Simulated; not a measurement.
BaTe:
```
CELL_PARAMETERS angstrom
      4.90618     0.00000     0.00000
      0.00000     4.90618     0.00000
      0.00000     0.00000    33.00000
ATOMIC_POSITIONS crystal
  Ba 0.00000 0.50000 0.44923
  Te 0.50000 0.00000 0.44593
  Te 0.00000 0.50000 0.55407
  Ba 0.50000 0.00000 0.55077
```
The layer is periodic in x and y and isolated along z.

Relaxed with r²SCAN+D4.

Problem. All from the unnamed program at the r²SCAN+D4 level (PAW), unless another level is named. Give the electron effective mass, in the valley at Γ.

Solution. 0.28 mₑ.

Problem. Give the HSE06 ionisation potential.

Solution. 4.74 eV.

Problem. Next, the band gap with r²SCAN+D4?

Solution. 2.14 eV (direct).

Problem. Predict the hole effective masses along x, in the valley at Γ, without spin–orbit coupling.

Solution. band 1: 0.49 mₑ; band 2: 0.25 mₑ. The two bands meet at Γ and are warped: along the cell's diagonal band 1 is heavier and band 2 lighter. Spin–orbit coupling would split them and change these masses.

Space group P4/nmm (square). The layer was typed in or built on a layer type; whether it exists free-standing was not checked. The cell was relaxed with r²SCAN+D4 under the symmetry of its start; whether a distortion lowers the energy is not shown. Scalar-relativistic: spin–orbit coupling is off unless named, which matters more the heavier the elements.

Potentials: the later of the program's two PAW sets.
